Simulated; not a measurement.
AlPt:
```
AlPt
1.0
    0.00000     2.54033     2.54033
    2.54033     0.00000     2.54033
    2.54033     2.54033     0.00000
Pt Al
1 1
Direct
  0.00000   0.00000   0.00000
  0.50000   0.50000   0.50000
```

Relaxed with PBEsol. Special points in fractions of this cell's reciprocal vectors: Γ (0.000, 0.000, 0.000); X (0.500, 0.000, 0.500); U (0.625, 0.250, 0.625); K (0.375, 0.375, 0.750); L (0.500, 0.500, 0.500); W (0.500, 0.250, 0.750).

Problem. List the band energies nearest the Fermi level at these points for the unnamed program at the PBEsol with spin–orbit coupling level (PAW).

Solution. In eV from the Fermi level; about four levels below and three above (degenerate sets whole), none deeper than 8.9 eV; points with the same levels are listed once.

```csv
k,below,above
Γ,-3.06 -3.06 -3.06 -3.06,5.08 5.08 5.79 5.79 5.79 5.79
X,-1.52 -1.52 -0.74 -0.74,1.15 1.15 1.77 1.77
U,-1.75 -1.75 -0.39 -0.39,0.54 0.54 3.19 3.19
L,-2.09 -2.09 -1.02 -1.02,6.04 6.04 6.84 6.84
W,-1.96 -1.96 -1.49 -1.49,0.04 0.04 0.31 0.31
```

Space group Fm-3m (rock salt). The start of the workflow was typed in or built on a structure type; neither database checked (COD, Materials Project) lists it. Its standing as an ambient phase is unchecked. The PBEsol relaxation kept the symmetry of its start; of distortions, only those at the zone centre were tested. The run is not spin-polarised.

Potentials: the earlier of the program's two PAW sets. The files were generated under PBE; for other functionals the program regenerates the frozen cores, and for LDA and PBEsol the local potential too.
